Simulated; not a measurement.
## Computed properties of S

S:
```yaml
crystal:
  lattice:
    - [8.12239, 0.00000, 0.00000]
    - [0.00000, 13.09521, 0.00000]
    - [-4.76709, 0.00000, 7.62022]
  atoms:
    - { symbol: S, position: [0.65051, 0.65617, 0.32179] }
    - { symbol: S, position: [0.34949, 0.34383, 0.67821] }
    - { symbol: S, position: [0.34949, 0.65617, 0.17821] }
    - { symbol: S, position: [0.65051, 0.34383, 0.82179] }
    - { symbol: S, position: [0.81616, 0.41995, 0.33592] }
    - { symbol: S, position: [0.18384, 0.58005, 0.66408] }
    - { symbol: S, position: [0.18384, 0.41995, 0.16408] }
    - { symbol: S, position: [0.81616, 0.58005, 0.83592] }
    - { symbol: S, position: [0.74636, 0.55732, 0.20420] }
    - { symbol: S, position: [0.25364, 0.44268, 0.79580] }
    - { symbol: S, position: [0.25364, 0.55732, 0.29580] }
    - { symbol: S, position: [0.74636, 0.44268, 0.70420] }
    - { symbol: S, position: [0.58589, 0.32026, 0.19736] }
    - { symbol: S, position: [0.41411, 0.67974, 0.80264] }
    - { symbol: S, position: [0.41411, 0.32026, 0.30264] }
    - { symbol: S, position: [0.58589, 0.67974, 0.69736] }
    - { symbol: S, position: [0.08198, 0.20722, 0.88548] }
    - { symbol: S, position: [0.91802, 0.79278, 0.11452] }
    - { symbol: S, position: [0.91802, 0.20722, 0.61452] }
    - { symbol: S, position: [0.08198, 0.79278, 0.38548] }
    - { symbol: S, position: [0.24843, 0.97077, 0.03293] }
    - { symbol: S, position: [0.75157, 0.02923, 0.96707] }
    - { symbol: S, position: [0.75157, 0.97077, 0.46707] }
    - { symbol: S, position: [0.24843, 0.02923, 0.53293] }
    - { symbol: S, position: [0.31375, 0.10907, 0.96594] }
    - { symbol: S, position: [0.68625, 0.89093, 0.03406] }
    - { symbol: S, position: [0.68625, 0.10907, 0.53406] }
    - { symbol: S, position: [0.31375, 0.89093, 0.46594] }
    - { symbol: S, position: [0.15040, 0.87244, 0.82273] }
    - { symbol: S, position: [0.84960, 0.12756, 0.17727] }
    - { symbol: S, position: [0.84960, 0.87244, 0.67727] }
    - { symbol: S, position: [0.15040, 0.12756, 0.32273] }
```

Space group P2/c (No. 13); conventional cell a = 8.122 Å, b = 13.095 Å, c = 8.988 Å, α = 90.00°, β = 122.03°, γ = 90.00°.

Method: DFT-PBE+D3(BJ) with PAW potentials. Structure relaxed to zero pressure with the same functional. Other levels are named where they apply.

**Cell and energy**

- Volume per atom = 25.33 Å³
- Density = 2.10 g/cm³

**Electronic structure**

* **Band gap**: 2.00 eV (indirect)
* **Valence-band maximum**: at C2 (k = 0.500, 0.500, 0.000)
* **Conduction-band minimum**: on the B–Γ line, 31 % of the way from B (k = 0.000, 0.000, 0.344) (2 equivalent valleys)
* **Smallest direct gap on the standard path**: 2.03 eV

The workflow started from a Materials Project entry (that database holds measured and hypothetical structures alike); the Crystallography Open Database files this formula in space group No. 13, but the cells were not matched. It is not the phase usual at ambient conditions (space group No. 70). The cell was relaxed with PBE+D3(BJ) under the symmetry of its start; whether a distortion lowers the energy is not shown.

Potentials: the later of the program's two PAW sets.
